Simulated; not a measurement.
The relaxed structure here is a generated cell of P: the first start was made by a random draw of sites in a space group, and the end was not matched to a known phase here, so it may be hypothetical. Known forms of P include space group No. 64.

One stationary structure of P. Space group Pm-3m (No. 221), AFLOW prototype A_cP1_221_a (A_h). Method: PBE (plane waves to 420 eV, PAW, scalar-relativistic).

```cif
data_P
_chemical_formula_sum 'P1'
_space_group_name_H-M_alt 'P 1'
_space_group_IT_number 1
_cell_length_a 2.45227
_cell_length_b 2.45227
_cell_length_c 2.44382
_cell_angle_alpha 90.000
_cell_angle_beta 90.000
_cell_angle_gamma 90.000
loop_
_space_group_symop_operation_xyz
  'x, y, z'
loop_
_atom_site_label
_atom_site_type_symbol
_atom_site_fract_x
_atom_site_fract_y
_atom_site_fract_z
_atom_site_occupancy
P1 P 0.50000 0.50000 0.00000 1
```

```yaml
volume_per_atom: 14.70 Å³
density: 3.50 g/cm³
shortest_distances: P–P 2.44 Å
k-mesh: 19×19×19
```

No spin polarisation in the result. The relaxed primitive cell holds an odd number of electrons. A magnetic state may lie lower.

The run could not lose the symmetry of its start: the end is stationary, and may be a saddle point rather than a minimum.
